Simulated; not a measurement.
hypothetical Ni (simple cubic)

```xyz
1
Lattice="2.2891 0.0000 0.0000 0.0000 2.2891 0.0000 0.0000 0.0000 2.2891" Properties=species:S:1:pos:R:3 pbc="T T T"
Ni     0.0000     0.0000     0.0000
```

The slice is a {100} plane (indices of the conventional cell) through the point (0.000, 0.000, 0.000) (fractional), spanned by u = [100] and v = [010] in vectors of this cell: u (2.29 Å) and v (2.29 Å, at 90° to u). It covers one period; positions are fractions (u, v).

The numbers are results of PBEsol (plane waves to 420 eV, PAW, scalar-relativistic), not measurements. k mesh 20×20×20. Inside the PAW spheres the values are not all-electron values, and peaks at nuclei hang on which shells count as valence. Ni was placed on the given prototype; in this space group it isn't among the measured cells at hand, so it is a hypothetical phase, unless it forms under other conditions; the measured ambient cells at hand have space group No. 225. Ni was relaxed with its symmetry unable to fall. Relaxed Ni ends ferromagnetic. The magnetic order is the one the run started from; other orders were not tried.

Problem. What is the valence density on the shortest Ni–Ni line in this plane (2.29 Å), at its midpoint?

Solution. 0.44 e/Å³.

Problem. What is the ELF at the midpoint of the shortest Ni–Ni line in this plane (2.29 Å)?

Solution. 0.23.

Problem. Predict the map of the valence electron density on the slice.

Solution. 
```
|@@@@@@%%##**++==--::..........::--==++**##%%@@@@|
|@@@@%%%%##**++==--::..........::--==++**##%%%%@@|
|%%%%%%##**++==--::::..........::::--==++**##%%%%|
|######****++==--::..............::--==++****####|
|******++++==--::::......  ......::::--==++++****|
|++++++====--::::....          ....::::--====++++|
|======----::::....              ....::::----====|
|------::::::......              ......::::::----|
|::::::::......                      ......::::::|
|............                          ..........|
|............                          ..........|
|..........                              ........|
|............                          ..........|
|............                          ..........|
|::::::::......                      ......::::::|
|------::::::......              ......::::::----|
|======----::::....              ....::::----====|
|++++++====--::::....          ....::::--====++++|
|******++++==--::::......  ......::::--==++++****|
|######****++==--::..............::--==++****####|
|%%%%%%##**++==--::::..........::::--==++**##%%%%|
|@@@@%%%%##**++==--::..........::--==++**##%%%%@@|
|@@@@@@%%##**++==--::..........::--==++**##%%@@@@|
|@@@@@@%%##**++==--::..........::--==++**##%%@@@@|
```
Scale: ten equal steps from -0.74 (start of ' ') to 1.78 (end of '@'), in the order ' .:-=+*#%@'. Values: log₁₀ of the valence density in e/Å³. The map has 24 points along u (two characters each, u = 0 at the left) and 24 along v (v = 0 in the bottom row). The scale is logarithmic, as a density can span decades between atoms and voids.
